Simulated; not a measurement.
SiO₂:
```xyz
12
Lattice="-4.4554 4.4554 2.6073 4.4554 -4.4554 2.6073 4.4554 4.4554 -2.6073" Properties=species:S:1:pos:R:3 pbc="T T T"
Si     1.5766     1.5766     0.0000
Si     2.8788     2.8788     2.6073
Si     2.8788    -2.8788     2.6073
Si    -2.8788     2.8788     2.6073
O      2.2277     2.2277     1.3036
O     -2.2277     2.2277     1.3036
O      2.2277     2.2277    -1.3036
O      2.2277    -2.2277     1.3036
O      1.8618     0.0000     0.0000
O      7.0490     0.0000     0.0000
O      0.0000     1.8618     0.0000
O      0.0000     7.0490     0.0000
```

Tensor components refer to the Cartesian frame of this cell.

Question: Give the high-frequency dielectric tensor and the Born effective charge tensors of the independent atoms from DFPT, LDA in a plane-wave PAW code.

Answer: 
ε∞:
```
2.04  0.00  0.00
0.00  2.04  0.00
0.00  0.00  2.05
```
Z* of atom 1 (Si), rows: field, columns: displacement, in e:
```
3.40  0.31  0.00
0.31  3.40  0.00
0.00  0.00  3.45
```
Z* of atom 5 (O), rows: field, columns: displacement, in e:
```
-1.37  -0.46  -0.76
-0.46  -1.37  -0.76
-0.73  -0.73  -2.46
```
Z* of atom 9 (O), rows: field, columns: displacement, in e:
```
-1.06   0.00   0.00
 0.00  -3.00   0.00
 0.00   0.00  -0.98
```

Space group I4/mmm. The workflow started from a Materials Project entry (that database holds measured and hypothetical structures alike); the Crystallography Open Database copy checked does not list it. It is not the phase usual at ambient conditions (space group No. 92, 152, 154). Symmetry was held in the LDA relaxation. At this level the phase is dynamically unstable (imaginary phonons).

Potentials: the later of the program's two PAW sets.
